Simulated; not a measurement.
FeBiO$_{3}$:
```
CELL_PARAMETERS angstrom
      2.82276     1.62972     4.57265
     -2.82276     1.62972     4.57265
      0.00000    -3.25944     4.57265
ATOMIC_POSITIONS crystal
  Bi 0.27561 0.27561 0.27561
  Bi 0.72439 0.72439 0.72439
  Fe 0.00000 0.00000 0.00000
  Fe 0.50000 0.50000 0.50000
  O  0.82678 0.67077 0.27651
  O  0.27651 0.82678 0.67077
  O  0.67077 0.27651 0.82678
  O  0.17322 0.32923 0.72349
  O  0.72349 0.17322 0.32923
  O  0.32923 0.72349 0.17322
```
Starting moments (μB, in the order of the atoms Bi Bi Fe Fe O O O O O O): 0.0 0.0 3.8 -3.8 0.0 0.0 0.0 0.0 0.0 0.0.

This is the PBE-relaxed structure.

Task: All from DFT-PBE with PAW potentials, unless another level is named. Estimate the formation energy from the elements (no fitted shifts).

Result: -1.14 eV/atom.

Task: Give the smallest direct gap on the standard path.

Result: 0.50 eV.

Task: What about the hole effective mass?

Result: 0.31, 0.93, 1.7 mₑ (principal values).

Task: What about the weight of the valence-edge state by species (Voronoi cells)?

Result: O 57 %, Fe 43 %.

Task: Give the conduction-band minimum.

Result: at T.

Space group R-3. The start of the workflow was typed in or built on a structure type; neither database checked (COD, Materials Project) lists it. It is not the phase usual at ambient conditions (space group No. 161). The PBE relaxation kept the symmetry of its start, as lowered by the spin order; whether a distortion lowers the energy is not shown. The final state is antiferromagnetic, chosen from 3 collinear starts compared on coarse meshes (ties went to the first, and starts can fall back to one state), not a proven ground state. The volume moved by 16 % from the start of the relaxation. No Hubbard U is applied. The references are the lowest solids computed at this level, not always the standard phases (solids in place of the gases). Spin–orbit coupling is left out wherever it is not named.

Potentials: the earlier of the program's two PAW sets.
